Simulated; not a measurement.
A starting guess for LiBr:

```xyz
2
Lattice="0.0000 2.7506 2.7506 2.7506 0.0000 2.7506 2.7506 2.7506 0.0000" Properties=species:S:1:pos:R:3 pbc="T T T"
Li     0.0000     0.0000     0.0000
Br     2.7506     2.7506     2.7506
```

Task: What pressure does PBEsol in a plane-wave PAW code find here?

Result: -1.3 GPa.

Task: Cell and atoms are relaxed under the start's symmetry. What changes?

Result: The volume shrinks by 4.8 % and the energy changes by -4 meV/atom; space group Fm-3m. Structure at the end of this first relaxation, on an 8×8×8 k-mesh:
```xyz
2
Lattice="0.0000 2.7061 2.7061 2.7061 0.0000 2.7061 2.7061 2.7061 0.0000" Properties=species:S:1:pos:R:3 pbc="T T T"
Li     0.0000     0.0000     0.0000
Br     2.7061     2.7061     2.7061
```

The PBEsol relaxation kept the symmetry of its start.

Potentials: the later of the program's two PAW sets.
